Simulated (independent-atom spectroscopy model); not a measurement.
# SiCu₂PbS₄: ion backscattering

Material: SiCu₂PbS₄, density 5.022 g/cm³ (from a DFT-relaxed cell). Simulated ion backscattering from a thin film (Rutherford cross sections with L'Ecuyer screening, mean atomic weights, no energy loss or resonances); ideal resolution, and atoms about as light as the ion give no peak.

Conditions: 2.3 MeV ⁴He ions, scattering angle 170°.

```csv
energy (keV),assignment,relative intensity,kinematic factor,cross section (b/sr)
1301,Si,2.8,0.5657,0.187
1398,S,15.0,0.6076,0.246
1791,Cu,25.1,0.7785,0.827
2130,Pb,100.0,0.9262,6.58
```

Task: How do the shares of the listed intensity compare with the atomic fractions?

Result: Pb: 70.0 % of the intensity, 12.5 % of the atoms; Cu: 17.6 % of the intensity, 25.0 % of the atoms; S: 10.5 % of the intensity, 50.0 % of the atoms; Si: 2.0 % of the intensity, 12.5 % of the atoms. The Rutherford cross section grows roughly as Z².
